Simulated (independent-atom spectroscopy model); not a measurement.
## Gd₃BBr₃: ion backscattering

Material: Gd₃BBr₃, density 6.504 g/cm³ (from a DFT-relaxed cell). Simulated ion backscattering from a thin film (Rutherford cross sections with L'Ecuyer screening, mean atomic weights, no energy loss or resonances); ideal resolution, and atoms about as light as the ion give no peak.

Input settings:

```yaml
task: "rbs"
elements: ["Gd", "B", "Br"]
counts: [3, 1, 3]
density: 6.504   # g/cm^3
ion: "H"
ion_energy: 0.3   # MeV
scattering_angle: 120   # deg
```

Conditions: 0.3 MeV ¹H ions, scattering angle 120°.

```tsv
energy (keV)	assignment	relative intensity	kinematic factor	cross section (b/sr)
226.6	B	0.21	0.7554	0.633
288.9	Br	30.6	0.9629	30.8
294.3	Gd	100.0	0.9810	100
```

Q: How do the shares of the listed intensity compare with the atomic fractions?

A: Gd: 76.4 % of the intensity, 42.9 % of the atoms; Br: 23.4 % of the intensity, 42.9 % of the atoms; B: 0.2 % of the intensity, 14.3 % of the atoms. The Rutherford cross section grows roughly as Z².
